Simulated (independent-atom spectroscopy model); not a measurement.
# Angle-resolved photoemission from 0.73 nm InP on SrTiO₃

Model calculation of the angle-resolved photoelectron peak ratio of a uniform film on a substrate, with effective attenuation lengths from TPP-2M inelastic mean free paths (nominal band gaps) corrected for elastic scattering by the single-scattering albedo, Dirac-Hartree-Slater cross sections, magic-angle geometry in the dipole approximation. Angles are from the surface normal. Film InP (4.77 g/cm³) on SrTiO₃ (5.12 g/cm³), photon energy 1253.6 eV, peaks In 3d5/2 (film) and O 1s (substrate).

Attenuation lengths: 1.61 nm for the film peak in the film, 1.47 nm for the substrate peak in the film and 1.25 nm in the substrate.

The ratio is R = R∞·[1 − exp(−d/(L_f cos θ))]/exp(−d/(L_s cos θ)), with L_f and L_s the first two lengths and R∞ = 2.297 the ratio of the bulk signals, which holds the third.

| emission angle (°) | film/substrate ratio |
| --- | --- |
| 0 | 1.38 |
| 10 | 1.40 |
| 20 | 1.49 |
| 30 | 1.66 |
| 40 | 1.96 |
| 45 | 2.20 |
| 50 | 2.52 |
| 55 | 2.99 |
